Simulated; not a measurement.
**Bi2Pd as a free-standing sheet: computed properties**

Bi2Pd:
```
Bi2Pd
1.0
    6.95061     0.00000     0.00000
    0.00000     6.95061     0.00000
    0.00000     0.00000    26.00000
Pd Bi
2 4
Cartesian
  0.00000   0.00000  13.00000
  3.47531   3.47531  13.00000
  1.01026   4.48557  13.00000
  5.94035   2.46504  13.00000
  4.48557   5.94035  13.00000
  2.46504   1.01026  13.00000
```
The layer is periodic in x and y and isolated along z.

Method: r²SCAN+D4 (plane waves, PAW). Lattice and atoms are relaxed at this level; other levels are named.

Structure:

```json
{
 "In-plane lattice": "a = 6.951 Å",
 "distance_between_the_outermost_nuclei": "0.00 Å"
}
```

Electronic structure:

```json
{
  "electronic_character": "no gap, with almost no states at the Fermi level",
  "work_function": "4.94 eV"
}
```

Charges:

```json
{
 "bader_charges": "Pd -0.37, Bi +0.19 e"
}
```

Space group P4/mbm (planar pentagonal (Cairo)-type). The layer was typed in or built on a layer type; whether it exists free-standing was not checked. It is flat by the symmetry kept. Symmetry was held in the r²SCAN+D4 relaxation; its stability against distortions is not shown here. The run is not spin-polarised. The pairwise dispersion correction was not fitted to metals. Scalar-relativistic: spin–orbit coupling is off unless named, which matters more the heavier the elements.

Potentials: the later of the program's two PAW sets.
